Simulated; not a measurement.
The relaxed structure here is a generated cell of Fe: the first start was made by placing the elements on the sites of a structure type, and the end was not matched to a known phase here, so it may be hypothetical. Known forms of Fe include space group No. 229.

The end point of a relaxation of Fe. Method: r2SCAN (plane waves to 500 eV, PAW, scalar-relativistic).

```xyz
8
Lattice="4.5798 0.0000 0.0000 0.0000 4.5798 0.0000 0.0000 0.0000 4.5798" Properties=species:S:1:pos:R:3 pbc="T T T"
Fe     1.1449     0.0000     2.2899
Fe     3.4348     0.0000     2.2899
Fe     0.0000     2.2899     1.1449
Fe     0.0000     2.2899     3.4348
Fe     2.2899     1.1449     0.0000
Fe     2.2899     3.4348     0.0000
Fe     0.0000     0.0000     0.0000
Fe     2.2899     2.2899     2.2899
```

**Question.** Find the space group and the Wyckoff positions (tolerance 0.01 Å).

**Answer.** Space group Pm-3n (No. 223); a = 4.5798 Å, b = 4.5798 Å, c = 4.5798 Å, α = 90.00°, β = 90.00°, γ = 90.00°

| atom | site | symmetry | x | y | z |
|---|---|---|---|---|---|
| Fe | 6c | -4m.2 | 0.0000 | 0.5000 | 0.2500 |
| Fe | 2a | m-3. | 0.0000 | 0.0000 | 0.0000 |

**Question.** Give the shortest distances between elements (the closest pairs, up to four, under 3.6 Å).

**Answer.** Fe–Fe 2.29 Å.

* **Volume per atom**: 12.01 Å³
* **Density**: 7.72 g/cm³
* **Band gap**: zero (metallic)
* **Density of states at the Fermi level**: about 0.82 states/eV/atom (0.05 eV Fermi–Dirac broadening, 10×10×10 k-mesh)
* **Magnetic moment**: net 2.69 μB/atom, ferromagnetic

Spin state reached: ferromagnetic (net 2.69 μB/atom), from parallel starting moments; other spin orders were not run from this start. r2SCAN tends to overstate moments in metals.

The run could not lose the symmetry of its start: the end is stationary, and may be a saddle point rather than a minimum.

All atoms sit on sites fixed by symmetry, so only the cell could relax.
